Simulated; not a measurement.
SnC (wurtzite, P6_3mc) under volume change, DFT-PBEsol with PAW potentials, shape and atoms relaxed at each volume.

| V (Å³/atom) | E − E(relaxed) (meV/atom) | P (GPa) | gap on the k-mesh (eV) |
|---|---|---|---|
| 14.472 | 65.0 | 15.86 | 1.49 |
| 14.950 | 27.2 | 9.67 | 1.31 |
| 15.427 | 6.4 | 4.43 | 1.14 |
| 15.904 | 0.0 | 0.00 | 0.96 |
| 16.381 | 5.7 | -3.74 | 0.78 |
| 16.858 | 21.7 | -6.89 | 0.61 |
| 17.335 | 46.3 | -9.55 | 0.44 |

Question: What does a third-order Birch–Murnaghan fit give for V₀, B₀ and B′?

Answer: V₀ = 15.90 Å³/atom, B₀ = 135 GPa, B′ = 4.6.

Question: How does the gap respond to pressure near equilibrium?

Answer: dE_g/d ln V ≈ -5.8 eV, so dE_g/dP = −(dE_g/d ln V)/B₀ ≈ 43 meV/GPa (for the gap sampled on this mesh).

The start of the workflow was typed in or built on a structure type; neither database checked (COD, Materials Project) lists it. Its standing as an ambient phase is unchecked. Symmetry was held in the PBEsol relaxation; its stability against distortions is not shown here. Its formation energy is positive at this level, so this hypothetical compound is unstable against decomposition into the elements. Spin–orbit coupling is left out wherever it is not named.

Potentials: the earlier of the program's two PAW sets. The files were generated under PBE; for other functionals the program regenerates the frozen cores, and for LDA and PBEsol the local potential too.
